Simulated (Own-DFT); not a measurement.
# How strain changes the stress of 2H SiC, 72 atoms (C36Si36)

Calculated results; nothing here was measured. The program, named Own-DFT, is a retired in-house plane-wave density functional code that no person has reviewed. Each row is one single-point run on a periodic cell that was not relaxed, without spin or spin-orbit coupling.

Settings of every run: PBE; PseudoDojo norm-conserving scalar-relativistic files; cutoff 42 hartree; 4 x 4 x 3 k mesh centred on Gamma; Fermi-Dirac smearing of 0.1 eV.

Known limits: forces on such cells passed a denser k mesh, each cell not checked; stress not checked against mesh or cutoff.

Unstrained cell vectors in Å: (9.248, 0.000, 0.000); (-4.624, 8.009, 0.000); (0.000, 0.000, 10.068). The unstrained cell has measured lattice constants (interpolated for alloys), not those of this functional. That, the random moves and any unrelaxed bonds set the pressure at no strain. Each run strains this cell uniformly, with the atoms carried along. Every atom was also moved at random, by a Gaussian of width 0.05 Å on each axis. Strain is the symmetric tensor, in per cent. Stress is positive in tension, and the pressure is minus a third of its trace.

| run | e_xx (%) | e_yy (%) | e_zz (%) | e_yz (%) | e_xz (%) | e_xy (%) | s_xx (GPa) | s_yy (GPa) | s_zz (GPa) | s_yz (GPa) | s_xz (GPa) | s_xy (GPa) | P (GPa) | E (meV/atom) |
|---|---|---|---|---|---|---|---|---|---|---|---|---|---|---|
| 1 | 0.03 | -0.06 | 0.66 | 1.72 | 1.95 | -1.87 | -3.93 | -6.91 | -3.20 | 6.81 | 5.98 | -8.37 | 4.68 | 31.4 |
| 2 | 1.18 | 0.30 | 1.65 | -1.83 | 1.02 | 1.87 | 3.35 | -0.64 | 0.68 | -5.19 | 2.90 | 8.10 | -1.13 | 22.0 |
| 3 | -1.71 | 0.38 | -1.29 | -0.16 | -1.23 | -0.01 | -15.16 | -5.67 | -14.20 | -0.89 | -4.30 | 2.20 | 11.68 | 25.7 |
| 4 | -1.85 | -0.95 | 1.59 | 1.07 | 0.86 | -0.05 | -15.49 | -9.20 | 0.01 | 2.90 | 3.16 | -0.88 | 8.22 | 12.0 |
| 5 | 1.62 | 1.37 | -1.30 | 0.49 | -1.95 | 0.56 | 5.09 | 2.93 | -12.98 | 2.58 | -6.91 | 2.66 | 1.65 | 7.7 |
| 6 | 0.27 | 0.84 | -1.17 | 1.12 | 1.73 | -1.99 | -1.03 | -1.19 | -15.57 | 2.82 | 4.27 | -8.27 | 5.93 | 40.0 |
| 7 | -0.76 | -1.98 | -1.62 | 0.25 | -1.14 | -1.73 | -13.77 | -16.76 | -16.79 | 0.46 | -4.22 | -8.48 | 15.77 | 27.1 |
| 8 | 1.73 | 1.86 | -0.53 | 0.66 | -0.19 | 1.91 | 5.35 | 5.73 | -7.64 | 1.87 | -0.58 | 8.31 | -1.15 | 11.6 |
| 9 | -0.42 | -1.43 | 1.06 | 0.63 | -0.75 | 0.47 | -6.03 | -13.02 | -2.82 | 1.77 | -1.63 | 2.06 | 7.29 | 12.3 |
| 10 | 1.07 | 0.00 | 1.63 | -1.08 | 0.89 | -1.48 | 2.59 | -3.33 | 2.60 | -3.76 | 2.22 | -5.94 | -0.62 | 0.0 |
| 11 | 1.30 | -1.68 | 1.34 | 0.52 | -0.56 | -0.98 | 3.92 | -13.37 | -0.73 | 3.15 | -1.40 | -4.11 | 3.39 | 9.9 |
| 12 | -0.06 | 0.53 | 1.44 | 1.28 | 1.58 | -1.70 | -2.53 | -3.32 | 0.99 | 4.21 | 5.10 | -8.46 | 1.62 | 25.0 |
| 13 | -1.57 | 0.32 | -0.42 | 0.28 | 0.68 | 1.16 | -14.75 | -4.13 | -8.28 | 1.31 | 3.32 | 5.75 | 9.05 | 10.0 |
| 14 | 1.92 | -0.95 | 0.05 | -1.52 | 0.55 | -0.65 | 4.65 | -7.68 | -6.25 | -5.34 | 2.22 | -3.12 | 3.10 | 11.0 |
| 15 | 1.36 | -0.67 | -1.97 | -0.17 | -0.72 | -1.18 | 0.76 | -8.72 | -19.57 | -0.53 | -2.01 | -6.00 | 9.18 | 38.3 |
| 16 | -1.55 | -0.05 | 0.21 | 1.82 | 1.68 | 0.85 | -17.06 | -6.24 | -6.03 | 5.77 | 6.11 | 3.92 | 9.78 | 46.1 |
| 17 | -1.13 | 0.41 | -0.75 | -1.94 | -1.75 | -1.14 | ? | ? | ? | ? | ? | ? | ? | ? |

E is the free energy for each atom above the lowest run shown.

## Worked fit

Each stress component was fitted by least squares to a constant and the strains of the runs shown, as fractions, with shears doubled. Shear strains stay in the fit of a normal stress only where such slopes are resolved. The slopes, in GPa:

```
stress  at no strain  per e_xx  per e_yy  per e_zz  scatter
  s_xx          -4.9  604 ± 29   86 ± 37   95 ± 30     1.49
  s_yy          -5.2   74 ± 20  524 ± 26   47 ± 21     1.04
  s_zz          -7.3   11 ± 23   64 ± 29  551 ± 23     1.15
```

Each shear stress against twice its own strain: yz 173 ± 11, xz 166 ± 8, xy 214 ± 10 GPa. These are stiffnesses along x, y and z of the frame in which the cell vectors are given, which need not be the crystal's axes. The atoms are held to the strained lattice; where symmetry lets them move under strain, relaxing them would lower some slopes. The table should be nearly symmetric about its diagonal, and what it lacks of that shows the noise. A ninth of its sum, 228 ± 4 GPa, estimates the bulk modulus near the mean pressure of these runs, 5.5 GPa, so it lies above the value at zero pressure.

## Withheld run

Question: what normal stresses and pressure should run 17 give?

The fit gives s_xx = -12.1, s_yy = -4.2, s_zz = -11.2 and P = 9.2 GPa. The calculation gave -11.21, -4.47, -12.43 and P = 9.37 GPa.
